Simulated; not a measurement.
InP (zinc blende, F-43m), a = b = c = 5.8787 Å, α = β = γ = 90.00°; the cell used has 2 atoms.

This is the PBEsol-relaxed structure.

### Question
All from PBEsol in a plane-wave PAW code, unless another level is named. Estimate the bulk modulus (Birch–Murnaghan fit).

### Answer
66.7 GPa.

### Question
What about the elastic constants (relaxed ions, GPa)?

### Answer
C11 = 94.8, C12 = 52.9, C44 = 43.2.

Symmetry was held in the PBEsol relaxation.

Potentials: the earlier of the program's two PAW sets. The files were generated under PBE; for other functionals the program regenerates the frozen cores, and for LDA and PBEsol the local potential too.
